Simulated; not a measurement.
Task: CuI (wurtzite, P6_3mc) is relaxed with the unnamed program at the PBEsol level (PAW). What lattice parameters of the conventional cell result?

Result: a = 4.187 Å, c = 6.898 Å.

Task: Give the free coordinates with the occupied sites.

Result: In one choice of origin and axes:

```
atom  site  symmetry       x       y       z
----  ----  --------  ------  ------  ------
Cu      2b       3m.  0.3333  0.6667  0.3737
I       2b       3m.  0.3333  0.6667  0.0013
```

Task: Is it a metal or does it have a gap at this level?

Result: A gap of 1.22 eV, direct.

The workflow started from a Materials Project entry (that database holds measured and hypothetical structures alike); the Crystallography Open Database files this formula in space group No. 186, but the cells were not matched. It is not the phase usual at ambient conditions (space group No. 216). Symmetry was held in the PBEsol relaxation; its stability against distortions is not shown here. No spin polarisation was allowed. Scalar-relativistic: spin–orbit coupling is off unless named, which matters more the heavier the elements.

Potentials: the later of the program's two PAW sets.
